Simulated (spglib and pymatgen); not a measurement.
Film: ScCuO2, P6₃/mmc (No. 194), a = b = 3.2214 Å, c = 11.3801 Å, α = β = 90.00°, γ = 120.00°.

Substrate: Pt, Fm-3m (No. 225), a = b = c = 3.9432 Å, α = β = γ = 90.00°; face (111).

Task: How well do low-index faces of ScCuO2 match Pt (111)? Give a small common cell within about 3 % in length and 1 % in angle.

Result: Several could match; the one computed here: lattice matching after Zur and McGill, cells up to 250 Å², about 3 % in length and 1 % in angle, strain as put on the film; geometry alone, chemistry at the interface ignored.

```
film face  film meshes  substrate meshes  area (Å²)  side 1 (Å)  side 2 (Å)  angle (°)  strain 1 (%)  strain 2 (%)
---------  -----------  ----------------  ---------  ----------  ----------  ---------  ------------  ------------
(001)                3                 4       26.9        5.58        5.58       60.0          -0.1          -0.1
(100)                3                16      107.7        9.66       11.15       90.0          -0.1          -2.0
(110)                3                28      188.5        5.58       33.81       90.0          -0.1          -1.0
(101)             none                 –          –           –           –          –             –             –
```

Pt: Structure: Materials Project mp-126, relaxed with DFT.

The structure is the DFT-relaxed one (GGA, GGA+U or r2SCAN) of Materials Project entry mp-3642. Worked out with spglib and pymatgen to 0.01 Å.
